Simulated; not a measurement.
The relaxed structure here is a generated cell of CoAs: the first start was made by placing the elements on the sites of a structure type, and the end was not matched to a known phase here, so it may be hypothetical.

The end point of a relaxation of CoAs. Level of theory: PBEsol (plane waves to 420 eV, PAW, scalar-relativistic).

```xyz
8
Lattice="4.6794 0.0000 0.0000 0.0000 4.6794 0.0000 0.0000 0.0000 4.6794" Properties=species:S:1:pos:R:3 pbc="T T T"
Co     0.8411     0.8411     0.8411
Co     3.1808     1.4986     3.8383
Co     3.8383     3.1808     1.4986
Co     1.4986     3.8383     3.1808
As     3.8214     3.8214     3.8214
As     1.4817     3.1977     0.8580
As     0.8580     1.4817     3.1977
As     3.1977     0.8580     1.4817
```

Question: Find the space group and the Wyckoff positions (tolerance 0.01 Å).

Answer: Space group P2₁3 (No. 198); a = 4.679 Å, b = 4.679 Å, c = 4.679 Å, α = 90.00°, β = 90.00°, γ = 90.00°

```json
[
 {"atom": "Co", "site": "4a", "symmetry": ".3.", "x": "0.1797", "y": "0.1797", "z": "0.1797"},
 {"atom": "As", "site": "4a", "symmetry": ".3.", "x": "0.8166", "y": "0.8166", "z": "0.8166"}
]
```

This is the AFLOW prototype AB_cP8_198_a_a (B20, as in FeSi).

Question: Give the shortest distances between elements (the closest pairs, up to four, under 3.6 Å).

Answer: As–Co 2.41 Å; Co–Co 2.96 Å; As–As 2.97 Å.

- Volume per atom: 12.81 Å³
- Band gap: no gap on the sampled points, where the bands overlap only slightly; such a result is sensitive to mesh and level
- Magnetic moment: zero (the starting moments vanished)

No spin polarisation in the result: the starting moments vanished. A magnetic state may lie lower.

The run could not lose the symmetry of its start, so the end can be a saddle point.
